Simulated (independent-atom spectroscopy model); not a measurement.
Calculated for a thin film: kinematic factor at the mean atomic weight, Rutherford cross section in the laboratory frame with L'Ecuyer screening, area = atoms × cross section. Energy loss, isotope splitting and nuclear resonances are left out, resolution is ideal, and atoms about as light as the ion give no peak. Conditions: 2 MeV ⁷Li ions, scattering angle 120°.

Question: Every element of the compound shows at least one peak. Which elements are present, and in what ratio?

```
energy (keV)  relative intensity
         481                19.4
        1160                16.8
        1319               100.0
```

In this model the signal per atom, relative to the largest, is 0.0970 for the peak at 481, 0.673 for the peak at 1160, 1.00 for the peak at 1319.

Answer: KV₄O₈. Assignments: 481 O, 1160 K, 1319 V. Intensity over signal per atom gives O 19.4/0.0970 ≈ 200, K 16.8/0.673 ≈ 25, V 100.0/1.00 ≈ 100, in the ratio 8 : 1 : 4.
